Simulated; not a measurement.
Space group P6₃/mmc (No. 194); a = b = 3.7679 Å, c = 6.4414 Å, α = β = 90.00°, γ = 120.00°

```tsv
atom	site	symmetry	x	y	z
Ga	2a	-3m.	0.0000	0.0000	0.0000
As	2c	-6m2	0.3333	0.6667	0.2500
```

Question: Decompose the zone-centre vibrations into irreducible representations and say which are IR or Raman active.

Answer: Point group 6/mmm, 4 atoms in the primitive cell, 12 modes. Γ = B1g + E2g + 2A2u + B2u + 2E1u + E2u. Acoustic: A2u + E1u. IR active: A2u + E1u. Raman active: E2g. Silent: B1g + B2u + E2u. (Labels as in phonopy's character tables, standard setting.)

Relaxed structure: PBE, not spin-polarised, no dispersion term. The cell is a decorated prototype, which may or may not be a known phase. By spglib and pymatgen, symprec 0.01 Å.
